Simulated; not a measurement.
CdSiN$_{2}$:
Space group R-3m, hexagonal axes (No. 166); a = b = 2.894 Å, c = 16.397 Å, α = β = 90.00°, γ = 120.00°

```tsv
atom	site	symmetry	x	y	z
Cd	3a	-3m	0.0000	0.0000	0.0000
Si	3b	-3m	0.0000	0.0000	0.5000
N	6c	3m	0.0000	0.0000	0.2263
```
(The calculation used a cell of 4 atoms; values per cell refer to that cell.)

This is the PBEsol-relaxed structure.

Task: All from plane-wave PAW PBEsol, unless another level is named. Give the hole effective mass.

Result: 0.32, 0.95, 1.6 mₑ (principal values).

Task: And the electron effective mass?

Result: 0.14, 0.31, 0.31 mₑ (principal values).

Task: Give the smallest direct gap on the standard path.

Result: 2.02 eV.

Task: Next, the weight of the valence-edge state by species (Voronoi cells)?

Result: N 84 %, Cd 11 %, Si 5 %.

The start of the workflow was typed in or built on a structure type; neither database checked (COD, Materials Project) lists it. Whether it is the stable phase at ambient conditions was not checked. The PBEsol relaxation kept the symmetry of its start; of distortions, only those at the zone centre were tested. Spin–orbit coupling is left out wherever it is not named.

Potentials: the earlier of the program's two PAW sets. The files were generated under PBE; for other functionals the program regenerates the frozen cores, and for LDA and PBEsol the local potential too.
